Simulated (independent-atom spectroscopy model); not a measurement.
## Eu₃Pd₂: electron backscattering and penetration

Material: Eu₃Pd₂, density 7.837 g/cm³ (from a cell in the Crystallography Open Database). Monte Carlo simulation with 6000 electron tracks, free-atom Dirac elastic cross sections and the Joy-Luo stopping power; no straggling, secondaries or channelling.

Beam tilt 45° from the normal.

| beam (keV) | backscatter coefficient | mean exit energy / beam energy | depth holding 99 % of tracks (nm) | median deposition depth (nm) | radius holding 90 % of exits (nm) |
| --- | --- | --- | --- | --- | --- |
| 2 | 0.50 | 0.75 | 39 | 9.7 | 20 |
| 7 | 0.51 | 0.77 | 230 | 61 | 130 |
| 25 | 0.53 | 0.79 | 1700 | 450 | 910 |

Run: 0.83 s of CPU time on 1 thread of Intel(R) Xeon(R) Processor @ 2.60GHz (shared host), peak memory 0.87 GiB.
